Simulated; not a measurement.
Consider the following.

B:
Space group Cmce (No. 64); a = 2.926 Å, b = 5.306 Å, c = 3.248 Å, α = β = γ = 90.00°

| atom | site | symmetry | x | y | z |
|---|---|---|---|---|---|
| B | 8f | m.. | 0.0000 | 0.3439 | 0.4101 |
(The calculation used a cell of 4 atoms; values per cell refer to that cell.)

This is the PBEsol-relaxed structure.

Question: All from PBEsol (plane waves, PAW), unless another level is named. Predict the electronic character.

Answer: metallic (no gap).

Question: What about the density of states at the Fermi level?

Answer: 0.04 states/eV per atom (mean over ±0.08 eV).

The start of the workflow was typed in or built on a structure type; neither database checked (COD, Materials Project) lists it. It is not the phase usual at ambient conditions (space group No. 166). The PBEsol relaxation kept the symmetry of its start; of distortions, only those at the zone centre were tested.

Potentials: the earlier of the program's two PAW sets. The files were generated under PBE; for other functionals the program regenerates the frozen cores, and for LDA and PBEsol the local potential too.
